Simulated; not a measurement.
Here is the system:

BaS:
```
BaS
1.0
    0.00000     3.13576     3.13576
    3.13576     0.00000     3.13576
    3.13576     3.13576     0.00000
Ba S
1 1
Direct
  0.00000   0.00000   0.00000
  0.50000   0.50000   0.50000
```

This is the LDA-relaxed structure.

Task: All from plane-wave PAW LDA, unless another level is named. Give the electronic dielectric constant ε∞ (DFPT).

Result: 5.13.

Task: Give the static dielectric constant ε0 (ions relaxed, cell fixed).

Result: 14.4.

Task: Next, the Born charges (a third of the trace)?

Result: Ba +2.63, S -2.63 e.

Space group Fm-3m (rock salt). The cell was relaxed with LDA under the symmetry of its start; phonons on a q-mesh show no instability. Scalar-relativistic: spin–orbit coupling is off unless named, which matters more the heavier the elements.

Potentials: the later of the program's two PAW sets.
